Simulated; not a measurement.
## How much do the gradients of RuS₂ depend on the method?

Cell: a COD entry, its atoms then relaxed with PBE in this cell.

Space group Pa-3 (No. 205); a = 5.6106 Å.

```
site  Wyckoff  site symmetry       x       y       z
  Ru       4a           .-3.  0.0000  0.0000  0.0000
   S       8c            .3.  0.3868  0.3868  0.3868
```

One atom of each set is listed.

First run. Level of theory: DFT, PBE, plane waves and PAW, scalar-relativistic, collinear spin, 420 eV cutoff, Γ-centred 5×5×5 k-points, Fermi–Dirac smearing 0.02 eV. Start moments as typed (μB): 2 on each Ru, none on the rest.

```json
{"site": "Ru", "V_zz (10²¹ V/m²)": "-4.89", "η": "0.00"}
{"site": "S", "V_zz (10²¹ V/m²)": "14.43", "η": "0.00"}
```

Second run. The same atoms and settings, except that the functional is r2SCAN and the cutoff is 500 eV.

Task: Given the first result, estimate the second.

Result: 

| site | V_zz | η | change of V_zz |
| --- | --- | --- | --- |
| Ru | -4.69 | 0.00 | +0.20 |
| S | 15.53 | 0.00 | +1.10 |

The largest change of V_zz is on S, from 14.43 to 15.53. In per cent, |V_zz| changes by -4 on Ru, +8 on S (all sites that start above 0.5).

Without spin–orbit coupling (the program notes it for Ru) the gradients can shift by some per cent, and by up to a factor of two, as the program warns. With these PAW files V_zz is typically within 2 to 3 % of all-electron values, but misses above 10 % occur on Ru. The start moments die out, and the run ends without spin.
For the second run: The program didn't check the stability of this electronic state in full, so a lower one may lie near.

Run times: of two timed runs behind this (inputs of 12 atoms), the shorter took 2.2 min of wall time and the longer 3.2 min, on one thread of Arm Neoverse N1. Launch command: `dft run input.yaml --threads 1 --pin off --max-ram 3072MiB --backend cpu --events-out ev --progress --plain --runs-dir out`. The hosts were shared, and the program was a development build.
